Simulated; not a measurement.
**RaAl₃, relaxed from a TiAl3-type start to space group Fm-3m (read at 0.02 Å)**

Method: PBEsol, scalar-relativistic; no spin polarisation; PAW, 600 eV, 8×8×8 k-mesh, Gaussian smearing of 0.05 eV. The datasets are the program's generated set soft_2.

Space group Fm-3m (No. 225). a = 7.370 Å, b = 7.370 Å, c = 7.370 Å, α = 90.00°, β = 90.00°, γ = 90.00°
```
atom  site  symmetry       x       y       z
  Ra    4a      m-3m  0.0000  0.0000  0.0000
  Al    4b      m-3m  0.0000  0.0000  0.5000
  Al    8c      -43m  0.2500  0.2500  0.2500
```

The cell came from substitution into a structure type; no database entry of this phase was matched, which doesn't show that none exists.

The cell above was scaled in volume, and shape and atoms were relaxed at each volume within its symmetry. Energies are counted from the cell above.

Cell and atoms are those of this level's equilibrium.

```csv
V (Å³/atom),ΔE (meV/atom),P (GPa)
24.02,5.6,1.8
24.52,1.4,0.9
25.02,0.0,0.0
25.52,1.2,-0.8
26.02,4.7,-1.5
```

Task: What do the points give for the equilibrium volume, the bulk modulus and its pressure derivative (third-order Birch–Murnaghan)?

Result: V0 = 25.03 Å³/atom, B0 = 41 GPa, B0′ = 4.0.

B0·V0 = 40.8 GPa × 25.03 Å³ = 6.38 eV/atom sets the scale: near the minimum ΔE ≈ ½ B0 V0 x², with x = V/V0 − 1, and a pressure of 0.4 GPa squeezes the volume by about 1 %. At the ends of the curve: x = −4.0 % predicts 5.2 meV/atom and the run gives 5.6; x = +4.0 % predicts 5.0 meV/atom and the run gives 4.7. The curve is steeper than the parabola on the compressed side and flatter on the expanded side: the bulk modulus rises with pressure.

No spin–orbit coupling, a notable omission for heavy elements. The run is a metal.

Wall-clock times with 4 atoms in the input, where recorded: PBEsol fixed-volume relaxation (4 runs), 12 to 14 s each; PBEsol single point, 29 s. They ran on 4 threads (processor not recorded). The times give a sense of scale, and aren't a controlled comparison. The program was a development build.
